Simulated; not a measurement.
**From formation energies to a reaction energy: Sn3GeSe**

Computed with DFT PBE, scalar-relativistic, plane waves, PAW. All cells share a 420 eV cutoff and Γ-centred k meshes spaced at most about 0.3 Å⁻¹ (about 0.25 or finer for metals, 2π included). No spin polarisation.

The zero of energy is the elements' standard structures at the same level; no fitted shifts are applied. The references include grey tin.

Temperature and zero-point effects are left out. Weakly bound directions are ill-defined at this level, which has no dispersion term (SnSe Pnma). The reference form of Se is held partly by dispersion forces, which this level lacks.

A trial structure of Sn3GeSe (reached from: CsGeI3 type (R3m); relaxed: space group R3m (No. 160), a = 6.550 Å, c = 13.850 Å) has a formation energy of 0.193 eV/atom. At its composition the lowest mixture among the elements and 8 reference phases computed alike (others may be missing) consists of these:

```json
{"phase": "Sn (solid)", "source": "element", "ΔE_f (eV/atom)": "0.000"}
{"phase": "Ge (solid)", "source": "element", "ΔE_f (eV/atom)": "-0.003"}
{"phase": "SnSe (Pnma)", "source": "Materials Project", "ΔE_f (eV/atom)": "-0.438"}
```

The lowest database cell of Ge (-0.003) lies slightly below the reference, hence the non-zero entry.

Q: Write the balanced decomposition and find its energy per atom, per formula unit and per mole of formula units.

A: Balancing Sn, Ge and Se gives Sn3GeSe → 2 Sn + Ge + SnSe. The left side holds 5 atoms, and the products take 2/5 (Sn), 1/5 (Ge) and 2/5 (SnSe) of them. The mixture therefore lies at 2/5 × (0.000) + 1/5 × (-0.003) + 2/5 × (-0.438) = -0.176 eV/atom. The reaction energy is -0.176 − (0.193) = -0.369 eV/atom. Times 5 atoms that is -1.845 eV per Sn3GeSe, and times 96.485 it is -178 kJ per mole of Sn3GeSe. Decomposition is downhill, so the trial structure is unstable against this mixture.
